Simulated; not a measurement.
Relaxed CoPtO$_{2}$ (delafossite type, space group R-3m):

```yaml
crystal:
  lattice:
    - [1.41078, 0.81451, 5.93405]
    - [-1.41078, 0.81451, 5.93405]
    - [0.00000, -1.62903, 5.93405]
  atoms:
    - { symbol: Pt, position: [0.00000, 0.00000, 0.00000] }
    - { symbol: Co, position: [0.50000, 0.50000, 0.50000] }
    - { symbol: O, position: [0.11234, 0.11234, 0.11234] }
    - { symbol: O, position: [0.88766, 0.88766, 0.88766] }
```

In this cell atom 3 (O, nearest neighbour Co at 1.895 Å; its periodic images, 2.8 Å or more away, move with it) is moved by s along Cartesian [111], unit vector (0.577, 0.577, 0.577); all other atoms and the cell stay fixed.

Computed with r2SCAN (plane waves to 500 eV, PAW, scalar-relativistic). k mesh 13×13×13 (Γ-centred), Fermi-Dirac smearing 0.05 eV. Stress and pressure are positive under compression. With partly filled bands, energies and forces of such displacements shift with the k mesh and the smearing. F∥ is the force on the atom along that direction. F⊥ is the part of the force across the line. On this mesh the relaxed cell isn't quite at rest: it carries a pressure of -0.1 GPa (compression positive) at the zero of the scan. CoPtO2 is run without spin polarisation and with no Hubbard U. CoPtO2 was placed on the delafossite prototype; in this space group it isn't among the measured cells at hand, so whether it has been observed is unchecked. CoPtO2 was relaxed with its symmetry unable to fall. Spin-orbit coupling is left out, though Pt is heavy.

```json
[
 {"s (Å)": "-0.570", "F∥ (eV/Å)": "6.810", "P (GPa)": "20.6", "|F⊥| (eV/Å)": "5.109"},
 {"s (Å)": "-0.456", "F∥ (eV/Å)": "6.691", "P (GPa)": "14.2", "|F⊥| (eV/Å)": "3.557"},
 {"s (Å)": "-0.342", "F∥ (eV/Å)": "5.786", "P (GPa)": "8.3", "|F⊥| (eV/Å)": "2.307"},
 {"s (Å)": "-0.228", "F∥ (eV/Å)": "4.247", "P (GPa)": "3.5", "|F⊥| (eV/Å)": "1.322"},
 {"s (Å)": "-0.114", "F∥ (eV/Å)": "2.290", "P (GPa)": "0.6", "|F⊥| (eV/Å)": "0.585"},
 {"s (Å)": "0.000", "F∥ (eV/Å)": "0.000", "P (GPa)": "-0.1", "|F⊥| (eV/Å)": "0.001"},
 {"s (Å)": "0.114", "F∥ (eV/Å)": "-2.639", "P (GPa)": "?", "|F⊥| (eV/Å)": "0.573"},
 {"s (Å)": "0.228", "F∥ (eV/Å)": "-5.694", "P (GPa)": "6.6", "|F⊥| (eV/Å)": "1.338"},
 {"s (Å)": "0.342", "F∥ (eV/Å)": "-9.170", "P (GPa)": "14.6", "|F⊥| (eV/Å)": "2.556"},
 {"s (Å)": "0.456", "F∥ (eV/Å)": "-12.839", "P (GPa)": "26.0", "|F⊥| (eV/Å)": "4.523"},
 {"s (Å)": "0.570", "F∥ (eV/Å)": "-16.013", "P (GPa)": "40.7", "|F⊥| (eV/Å)": "?"}
]
```

Question: Fill in the missing entries.

Answer: 
- 0.114, P (GPa): 1.8
- 0.570, |F⊥| (eV/Å): 7.516

(For displaced atoms, the force is minus the slope of the energy, and its curvature is a force constant, which sets phonon frequencies.)
